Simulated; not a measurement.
NaNbO3 (cubic perovskite)

Space group Pm-3m (No. 221); a = 3.948 Å, b = 3.948 Å, c = 3.948 Å, α = 90.00°, β = 90.00°, γ = 90.00°

| atom | site | symmetry | x | y | z |
|---|---|---|---|---|---|
| Na | 1a | m-3m | 0.0000 | 0.0000 | 0.0000 |
| Nb | 1b | m-3m | 0.5000 | 0.5000 | 0.5000 |
| O | 3c | 4/mm.m | 0.0000 | 0.5000 | 0.5000 |

Grid over V/V₀ and (c/a)/(c/a)₀, subscript 0 meaning the relaxed cell; the conventional c axis lies along z; no internal relaxation.

The numbers are results of r2SCAN (plane waves to 500 eV, PAW, scalar-relativistic), not measurements. k mesh 8×8×8 (Γ-centred), Fermi-Dirac smearing 0.05 eV. Energies are smeared free energies. NaNbO3 is run without spin polarisation. NaNbO3 was relaxed with its symmetry unable to fall. This is a high-temperature form of NaNbO3.

Changes of ΔE (eV/atom) from the point V/V₀ = 1.000, (c/a)/(c/a)₀ = 1.000 when one coordinate moves alone (two changes are said to add if the coupling is within 5 % of the smaller one, nearly so within 20 %):

```json
[
 {"point": "V/V₀ = 1.000, (c/a)/(c/a)₀ = 0.920", "change": "0.07159"},
 {"point": "V/V₀ = 1.000, (c/a)/(c/a)₀ = 0.960", "change": "0.01631"},
 {"point": "V/V₀ = 0.960, (c/a)/(c/a)₀ = 1.000", "change": "0.01316"},
 {"point": "V/V₀ = 0.980, (c/a)/(c/a)₀ = 1.000", "change": "0.00317"},
 {"point": "V/V₀ = 1.020, (c/a)/(c/a)₀ = 1.000", "change": "0.00296"},
 {"point": "V/V₀ = 1.040, (c/a)/(c/a)₀ = 1.000", "change": "0.01141"},
 {"point": "V/V₀ = 1.000, (c/a)/(c/a)₀ = 1.040", "change": "0.01387"},
 {"point": "V/V₀ = 1.000, (c/a)/(c/a)₀ = 1.080", "change": "0.05175"}
]
```

Problem. Do the two effects add at V/V₀ = 0.980, (c/a)/(c/a)₀ = 0.920? Give the computed change.

Solution. The sum of the single changes is 0.00317 + (0.07159) = 0.07476; the calculation gives 0.07892, so the coupling contributes 0.00416 (over 20 % of the smaller single change, not additive).

Problem. What is the change at V/V₀ = 0.960, (c/a)/(c/a)₀ = 0.920, where both move, and how far is it from the sum?

Solution. The sum of the single changes is 0.01316 + (0.07159) = 0.08475; the calculation gives 0.09329, so the coupling contributes 0.00854 (over 20 % of the smaller single change, not additive).

Problem. Do the two effects add at V/V₀ = 1.020, (c/a)/(c/a)₀ = 1.040? Give the computed change.

Solution. The sum of the single changes is 0.00296 + (0.01387) = 0.01683; the calculation gives 0.01600, so the coupling contributes -0.00083 (over 20 % of the smaller single change, not additive).

(Under strain, the slope of the energy per volume gives the stress and its curvature an elastic modulus.)
